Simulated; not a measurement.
## Competing defect configurations in corundum Al2O3, charge 0

Calculated with an electronic-structure code (density functional theory, PAW, plane waves); no spin–orbit coupling unless a column names it. Supercell Al47O71Na, charge 0, a = 9.548 Å, b = 9.548 Å, c = 13.014 Å, α = 90.00°, β = 90.00°, γ = 120.00°, the single k point (¼, ¼, ¼) without its symmetry partners. All starts hold the same atoms, so total energies compare directly. Each was relaxed with PBEsol in a fixed cell; other functionals are single points on PBEsol atoms.

Starts (places in fractions of the cell):
- start 1: Na started on an Al site and an O vacancy, 1.86 Å apart on the ideal sites at (0.500, 0.500, 0.352; 0.667, 0.680, 0.417)
- start 2: Na started on an Al site and an O vacancy, 7.12 Å apart on the ideal sites at (0.500, 0.500, 0.352; 0.014, 0.680, 0.917)
- start 3: Na started on an Al site and an O vacancy, 1.97 Å apart on the ideal sites at (0.500, 0.500, 0.352; 0.653, 0.500, 0.250)
- start 4: Na started on an Al site and an O vacancy, 3.23 Å apart on the ideal sites at (0.500, 0.500, 0.352; 0.167, 0.180, 0.417)

Problem. Which start is likely to end lowest, and by about how much?

Solution. PBEsol: start 1, by 0.78 eV over the next; HSE06: start 1, by 0.74 eV over the next.

```csv
start,PBEsol energy above the lowest (eV),HSE06 energy above the lowest (eV),"moment (μB; PBEsol, HSE06)",nearest atoms at the end (Å)
start 1,0.00,0.00,0 (no spin),"O 2.06, O 2.08, O 2.22, O 2.23"
start 2,1.94,1.94,0 (no spin),"O 2.02, O 2.03, O 2.03, O 2.21"
start 3,0.78,0.74,0 (no spin),"O 2.02, O 2.03, O 2.03, O 2.17"
start 4,1.45,1.43,0 (no spin),"O 2.03, O 2.03, O 2.04, O 2.20"
```

The functionals agree on the lowest. By HSE06 the Boltzmann weight of the second against the lowest is about 0.0002 at 1000 K, before site counts and vibrations. By HSE06, against the pair started farthest apart (start 2), the nearest (start 1) lies 1.94 eV lower; the far pair isn't yet free of its partner and images.

Nearest atoms count from the first placed atom, else from the first vacant site. Each end is a point of small forces, not tested as a minimum, and a lower structure may exist that no start reached.

Timing: 8 timed runs behind this (inputs of 119 atoms) took 13 to 42 s of wall time each (median 30 s), on one NVIDIA H100 GPU, with 4 threads of AMD EPYC 7R13. For example: PBEsol relaxation (3 runs), 15 to 20 s each; HSE06 single point (4 runs), 39 to 42 s each. Launch command: `dft run in.yaml --threads 4 --pin off --max-ram 42750MiB --runs-dir r --events-out ev --progress --plain --backend cuda --devices 0, --max-vram 37GiB`. This isn't a like-for-like benchmark. The hosts were shared, and the program was a development build.
